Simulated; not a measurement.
Consider the following.

Relaxed YN (rock salt):

```xyz
4
Lattice="0.0000 4.9058 4.9058 2.4529 2.4529 4.9058 2.4529 2.4529 0.0000" Properties=species:S:1:pos:R:3 pbc="T T T"
Y      2.4529     2.4529     2.4529
Y      2.4529     4.9058     4.9058
N      0.0000     0.0000     0.0000
N      2.4529     4.9058     2.4529
```

A phonon eigenvector at X = (0.5, 0.5, 0.0) is frozen into this cell: atom i moves by Q times the vector below, so Q is the largest atomic displacement, in Å. The cell is held. (q is in reciprocal vectors of the primitive cell; the cell shown is doubled to hold the pattern.)

```tsv
atom	x	y	z
Y1	0.000	0.000	-1.000
Y2	0.000	0.000	1.000
N3	0.000	0.000	0.611
N4	0.000	0.000	-0.611
```

Computed with PBE (plane waves to 420 eV, PAW, scalar-relativistic). k mesh 12×12×12 (Γ-centred), Fermi-Dirac smearing 0.05 eV. The energy includes the smearing's −TS. The relaxation of YN began in Pnma and ended in this group. YN is run without spin polarisation. YN was relaxed with its symmetry unable to fall. The zero of ΔE is the undisplaced structure.

The scan covers Q from -0.100 to 0.100 Å in 13 points.

Task: Which space group does the distorted structure have?

Result: P4/nmm (No. 129), lowered from Fm-3m.

Task: Is this a single well or a double well?

Result: A single well with its minimum at or next to zero displacement.

Task: What is the energy change at Q = 0.100 Å?

Result: 176.8 meV/cell.

Task: What harmonic wavenumber does the curvature at Q = 0 give?

Result: 221 cm⁻¹.

(For displaced atoms, the force is minus the slope of the energy, and its curvature is a force constant, which sets phonon frequencies.)
